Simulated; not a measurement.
## Mechanical response of SrMg (Pm-3m)

```
Sr Mg
1.0
     4.05985    0.00000    0.00000
     0.00000    4.05985    0.00000
     0.00000    0.00000    4.05985
Sr Mg
1 1
Direct
  0.50000 0.50000 0.50000
  0.00000 0.00000 0.00000
```

Level of theory, where no other is named: LDA, all-electron LAPW, scalar-relativistic. k mesh 12×12×12, strains of ±0.005, Fermi-Dirac smearing of 0.080 eV, basis error target 1 meV/atom. The cell was relaxed by PAW under this functional, which moved its volume by +13 % from the database entry's.

The cell is cubic and carries a residual pressure of 0.02 GPa at this level. Each strain component that symmetry leaves independent is applied at ±0.005, the ions relax wherever a strain frees them, and the stress (tension positive, GPa) is read. Shears are engineering strains, γ = 2ε.

| strain | size | σxx | σyy | σzz | σyz | σxz | σxy |
| --- | --- | --- | --- | --- | --- | --- | --- |
| xx | -0.005 | -0.1646 | -0.1200 | -0.1200 | 0.0000 | 0.0000 | 0.0000 |
| xx | +0.005 | 0.1226 | 0.0797 | 0.0797 | 0.0000 | 0.0000 | 0.0000 |
| yz | -0.005 | -0.0198 | -0.0195 | -0.0195 | -0.1110 | 0.0000 | 0.0000 |
| yz | +0.005 | -0.0198 | -0.0195 | -0.0195 | 0.1110 | 0.0000 | 0.0000 |

A central difference gives one constant, for example C11 ≈ (0.1226 − (-0.1646))/(0.01) = 28.7 GPa; the program then imposes the crystal's symmetry on the whole matrix.

**Question.** What are the independent elastic constants?

**Answer.** C11 = 28.7, C12 = 20.0, C44 = 22.2 GPa.

**Question.** Do they meet the Born conditions?

**Answer.** C11 − C12 = 8.8, C11 + 2C12 = 68.7 and C44 = 22.2 GPa must all be positive, so the crystal is elastically stable; that says nothing yet of its phonons.

**Question.** What moduli does a random aggregate of grains have?

**Answer.** B = (C11 + 2C12)/3 = 22.9 GPa. G_V = (C11 − C12 + 3C44)/5 = 15.1 and G_R = 5(C11 − C12)C44/(4C44 + 3(C11 − C12)) = 8.4, so G_H = 11.8 GPa. Then E = 9BG/(3B + G) = 30.1 GPa, ν = (3B − 2G)/(6B + 2G) = 0.281 and B/G = 1.95, on the ductile side of Pugh's 1.75 (a rule of thumb).

**Question.** With the density of 2.777 g/cm³, how fast does sound travel, and what Debye temperature follows?

**Answer.** 

```csv
direction,slow (m/s),middle (m/s),fast (m/s)
[100],2827,2827,3216
[110],1256,2827,4094
[111],1928,1928,4347
```

The mean of v⁻³ over directions and branches gives v_m = 2181 m/s and θ_D = (ħ/k_B) v_m (6π²n)^(1/3) = 202 K, n being atoms per volume. Young's modulus spans 12 to 50 GPa over directions, and the universal anisotropy index is 3.92.

**Question.** How far do the constants move if PAW replaces LAPW in the same cell?

**Answer.** 

```csv
constant,LAPW (GPa),PAW (GPa),difference
C11,28.7,28.7,0.0
C12,20.0,20.0,0.0
C44,22.2,22.2,0.0
```

**Question.** How do the constants change if the ions are clamped to the homogeneous strain?

**Answer.** None moves by more than 0.3 GPa: by symmetry a homogeneous strain puts no force on these sites.

**Question.** What happens at 10 GPa (cell relaxed there)?

**Answer.** The volume falls to 0.7661 of its value, and C11 = 61.9, C12 = 52.3, C44 = 42.0 GPa (slopes of the stress), in this structure whether or not another phase takes over.

Known limits: responses of metals move with mesh and smearing; the frozen-core PAW files of the compared runs were fitted under PBE, their cores solved anew for this functional.

Cost: 4 timed runs behind this (LDA elastic-constant; inputs of 2 atoms) took 57 s to 2.3 min of wall time each, on one thread of Arm Neoverse V2. Launch command: `dft run input.yaml --threads 1 --pin off --max-ram 2560MiB --backend cpu --events-out ev --progress --plain --runs-dir out`. The hosts were shared with other jobs. The program was a development build.
